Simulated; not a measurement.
Sr₂Sb:
```
CELL_PARAMETERS angstrom
     -2.52346     2.52346     8.89892
      2.52346    -2.52346     8.89892
      2.52346     2.52346    -8.89892
ATOMIC_POSITIONS crystal
  Sr 0.50000 0.00000 0.50000
  Sr 0.00000 0.50000 0.50000
  Sr 0.32218 0.32218 0.00000
  Sr 0.67782 0.67782 0.00000
  Sb 0.13481 0.13481 0.00000
  Sb 0.86519 0.86519 0.00000
```

Relaxed with r²SCAN. Special points in fractions of this cell's reciprocal vectors: Γ (0.000, 0.000, 0.000); X (0.000, 0.000, 0.500); P (0.250, 0.250, 0.250); N (0.000, 0.500, 0.000); M (0.500, 0.500, -0.500); S (0.270, 0.730, -0.270); S0 (-0.270, 0.270, 0.270); R (-0.040, 0.040, 0.500); G (0.500, 0.500, -0.040).

Task: List the band energies nearest the Fermi level at these points for DFT-r²SCAN with PAW potentials.

Result: In eV from the Fermi level; about four levels below and three above (degenerate sets whole), none deeper than 8.9 eV; points with the same levels are listed once.

```tsv
k	below	above
Γ	-1.78 -1.74 -1.45 -1.45	0.52 0.98 1.04
X	-2.38 -2.35 -2.33 -0.26	0.11 0.15 0.97
P	-2.46 -2.46 -2.39 -2.32 -0.27	0.13 0.44 0.44
N	-2.06 -2.03 -1.81 -0.51	0.91 1.14 1.73
M	-1.95 -1.95 -1.51 -1.47 -1.47	0.18 1.07 1.10
S	-2.03 -1.98 -1.80 -0.53	0.99 1.00 1.80
R	-2.36 -2.35 -2.28 -0.22	0.11 0.17 0.99
```

Space group I4/mmm. The workflow started from an entry of the Crystallography Open Database (COD). Its standing as an ambient phase is unchecked. The cell was relaxed with r²SCAN under the symmetry of its start; its stability against distortions is not shown here. Scalar-relativistic: spin–orbit coupling is off unless named, which matters more the heavier the elements.

Potentials: the later of the program's two PAW sets.
